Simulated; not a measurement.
**Question.** Write an input for a single-point calculation of RaSi2 with PBEsol (scalar-relativistic), a cutoff of 600 eV (density cutoff 5 times that), a Γ-centred 6×6×4 mesh and Gaussian smearing of 0.05 eV, without spin polarisation. Forces, stress and eigenvalues are wanted. The structure:
```
CELL_PARAMETERS angstrom
4.4837976214 0.0000000000 0.0000000000
-2.2418988106 3.8830826455 0.0000000000
0.0000000000 0.0000000000 5.9052764070
ATOMIC_POSITIONS crystal
Ra 0.0000000000 0.0000000000 0.0000000000
Si 0.3333333333 0.6666666667 0.4320000000
Si 0.6666666667 0.3333333333 0.5680000000
```

**Answer.** 
```yaml
crystal:
  lattice:
    - [4.4837976214, 0.0, 0.0]
    - [-2.2418988106, 3.8830826455, 0.0]
    - [0.0, 0.0, 5.905276407]
  atoms:
    - { symbol: Ra, position: [0.0, 0.0, 0.0] }
    - { symbol: Si, position: [0.3333333333, 0.6666666667, 0.432] }
    - { symbol: Si, position: [0.6666666667, 0.3333333333, 0.568] }
basis:
  ecutwfc: 600
  ecutrho_ratio: 5
kpoints:
  mp_grid: { grid: [6, 6, 4] }
hamiltonian:
  xc: pbesol
scf:
  occupations: { method: gaussian, width: 0.05 }
output:
  forces: true
  stress: true
  eigenvalues: true
```

Launched as:
```sh
dft run input.yaml --threads 4 --pin off --max-ram 4096MiB --backend cpu --events-out ev --progress --plain --runs-dir out
```

Run as written, it has 28 valence electrons, 3437 plane waves at Γ, 12 symmetry operations and 24 irreducible k-points; it took 7 SCF iterations in all. It ran for 1.5 s on 4 threads of Arm Neoverse V1 (shared host), peak memory 0.69 GiB.

The cell came from substitution into a structure type; whether the compound takes it is for experiment to say.
